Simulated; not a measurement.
The cell whose phonons are given is a generated cell of MoRu: the first start was made by placing the elements on the sites of a structure type, and the end was not matched to a known phase here, so it may be hypothetical.

Phonons of a relaxed structure of MoRu by density-functional perturbation theory (low response-accuracy setting, no LO–TO term) at Γ and zone-boundary points with q components 0 or ½ of the primitive reciprocal vectors. These are PBEsol (plane waves to 420 eV, PAW, scalar-relativistic) values and carry that method's errors. Γ-centred k-mesh 10×10×16, Fermi–Dirac smearing 0.05 eV. The values are rounded to 5 cm⁻¹; in metals and narrow-gap cells they move by 10 % and more with mesh and smearing.

```yaml
crystal:
  lattice:
    - [3.03739, -3.33072, 0.00000]
    - [3.03739, 3.33072, 0.00000]
    - [0.00000, 0.00000, 2.84224]
  atoms:
    - { symbol: Ru, position: [0.78689, 0.21311, 0.50000] }
    - { symbol: Ru, position: [0.21311, 0.78689, 0.50000] }
    - { symbol: Mo, position: [0.29385, 0.29385, 0.00000] }
    - { symbol: Mo, position: [0.70615, 0.70615, 0.00000] }
```

Space group Cmmm (No. 65), AFLOW prototype AB_oC8_65_j_g (as in VIr).

```json
[
 {"q": "Γ", "wavenumbers (cm⁻¹; i marks imaginary)": "0 (×3), 130, 135, 155, 175, 190, 195, 205, 240, 265"},
 {"q": "S (½, 0, 0)", "wavenumbers (cm⁻¹; i marks imaginary)": "80, 105, 115 (×2), 170, 175, 185, 190, 200, 210, 250, 270"},
 {"q": "Y (½, ½, 0)", "wavenumbers (cm⁻¹; i marks imaginary)": "100, 140, 150, 155, 160 (×2), 165, 180, 235 (×2), 240, 305"},
 {"q": "Z (0, 0, ½)", "wavenumbers (cm⁻¹; i marks imaginary)": "140, 145, 150, 180, 190, 200, 210, 215, 225, 240 (×2), 270"}
]
```

No instability shows at these points (nothing beyond 15i cm⁻¹, the threshold used here). Other wavevectors were not sampled, so this does not prove stability.

No spin polarisation in the result.
